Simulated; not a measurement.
## Be$_{2}$Hg: settings compared

input.yaml:

```yaml
crystal:
  lattice:
    - [0.0, 0.0, 4.643022]
    - [3.027168, -3.027168, 2.321511]
    - [3.027168, 3.027168, -2.321511]
  atoms:
    - { symbol: Hg, position: [0.25, 0.0, 0.0] }
    - { symbol: Hg, position: [0.75, 0.0, 0.0] }
    - { symbol: Be, position: [0.658, 0.5, 0.816] }
    - { symbol: Be, position: [0.158, 0.184, 0.5] }
    - { symbol: Be, position: [0.342, 0.5, 0.184] }
    - { symbol: Be, position: [0.842, 0.816, 0.5] }
  symmetry: { tolerance: 0.0003 }
kpoints:
  mp_grid: { grid: [5, 5, 5], shift: [0, 0, 0] }
magnetization:
  spin_polarized: false
scf:
  occupations: { method: fermi_dirac }
hamiltonian:
  pseudopotentials: { kind: paw }
  xc: r2scan
basis:
  ecutwfc: 500
output:
  forces: true
  stress: true
  eigenvalues: true
```

Run with:

```bash
dft run input.yaml --threads 1 --pin off --max-ram 2560MiB --backend cpu --events-out ev --progress --plain --runs-dir out
```

Origin of the cell: a known structure type with other elements, at an estimated volume, so it need not be a known compound.

The smearing width isn't typed, so it takes its default of 0.1 eV.

Output of this run (shortened):

```
SCF iter   1: F=—  HF=-28021.798309 eV  Δρ=6.72e-3  dr2=2.68e-2  dr2_τ=8.75e-2
SCF iter   2: F=—  HF=-28021.872146 eV  Δρ=3.90e-3  dr2=9.34e-3  dr2_τ=8.01e-4  defer=5
SCF iter   3: F=—  HF=-28021.873357 eV  Δρ=9.75e-4  dr2=1.00e-3  dr2_τ=5.08e-5  defer=5
SCF iter   4: F=—  HF=-28021.873323 eV  Δρ=2.27e-4  dr2=6.01e-5  dr2_τ=1.37e-6  defer=5
SCF iter   5: F=—  HF=-28021.873334 eV  Δρ=4.06e-5  dr2=1.67e-6  dr2_τ=3.14e-8  defer=5
SCF iter   6: F=—  HF=-28021.873336 eV  Δρ=1.53e-5  dr2=2.25e-7  dr2_τ=6.08e-9  defer=5
SCF iter   7: F=-28021.873336 eV  HF=-28021.873336 eV  Δρ=4.48e-6  dr2=2.52e-8  dr2_τ=4.91e-10
SCF 1 converged in 7 iterations: F = -28021.873336 eV  dr2 = 2.52e-8
SCF converged after 7 iterations
Free energy (F): -28021.873336 eV
Harris-Foulkes:  -28021.873336 eV  (|F-HF|=2.45e-8)
Internal energy: -28021.817306 eV  (E = F + TS)
E sigma→0 (E₀):  -28021.845321 eV
Entropy (-TS):   -0.056030 eV (-9.338 meV/atom)
Fermi energy:    11.971706 eV
--- Per-component energies (eV) ---
  E_band       = -959.350542
  E_kinetic    = 1285.517633
  E_local      = -7481.704929  (includes V_loc(G=0)·N_el)
  E_nonlocal   = 153.718649
  E_hartree    = 3312.625942
  E_xc         = -492.533679
  E_vxc        = -671.756205  (∫ρ·V_xc dr)
  E_paw        = -20179.825398  (= ΣΔE_a)
  E_vpaw       = -915.200574  (= ΣTr[D̂ρ^β])
  E_aug_tail   = 0.000796  (compensation charges beyond the density's cutoff)
  E_vtau       = 44.834406  (kinetic-family band-sum trace: ∫τ·v_τ [+ j·A + Jᵃ·Aᵃ] dr)
  E_ewald      = -4619.270357
  E_core_change = -0.345964  (= ΣΔE_core)
  E_smearing   = -0.056030  (= −TS)
  Σ components = -28021.873336   (vs F -28021.873336, Δ=0.00e0)
--- Forces (eV/Å), atoms counted from 1 ---
  atom   1  Hg     0.000000     0.000000     0.000000
  atom   2  Hg    -0.000000     0.000000     0.000000
  atom   3  Be    -0.616249    -0.616249     0.000000
  atom   4  Be     0.616249    -0.616249     0.000000
  atom   5  Be     0.616249     0.616249     0.000000
  atom   6  Be    -0.616249     0.616249     0.000000
  max |Σ_I F_I| component: 0.00e0 eV/Å
--- Stress (GPa, compression-positive) ---
       -1.793767       0.000000      -0.000000
        0.000000      -1.793767      -0.000000
        0.000000      -0.000000      50.048010
  P = ⅓ Tr σ = 15.4868 GPa (154.868 kbar)
```

The same input was run again with these changes:

1. `scf.algorithm` default → density_mixing
2. `kpoints.mp_grid.grid` [5, 5, 5] → [2, 2, 2]; `scf.convergence.dr2_threshold` default → 0.0001; `basis.ecutwfc` 500 → "29.4 Ry"
3. `scf.occupations` { method: fermi_dirac } → { method: gaussian, width: 2.0 }; `scf.max_iter` default → 50

| run | end | SCF iterations | P (GPa) | max force component (eV/Å) | moment (μB) | ΔE(σ→0) (meV/atom) |
| --- | --- | --- | --- | --- | --- | --- |
| base | converged | 7 | 15.49 | 0.616 | – | 0 |
| 1 | converged | 7 | 15.49 | 0.616 | – | 0.00 |
| 2 | converged | 6 | 13.29 | 0.312 | – | -63.76 |
| 3 | converged | 7 | 18.23 | 0.491 | – | -8.67 |

Energies are compared only where functional, datasets, charge and starting cell are the same.

Not properties of the system: run 2 (too coarse or loose: `kpoints.mp_grid.grid` = [2, 2, 2], `scf.convergence.dr2_threshold` = 0.0001), run 3 (a smearing of electronvolts).

Caveats of the base run: no spin-orbit coupling, though heavy elements are present; the k mesh is coarse if the cell is a metal.

Run 2: the SCF threshold is loose for forces; the cutoff lies below the datasets' advice.
Run 3: wide smearing.

The base run took 3.8 s on 1 thread of AMD EPYC 9R14 (Zen 4) (shared host), peak memory 0.62 GiB, from the program's own first density.
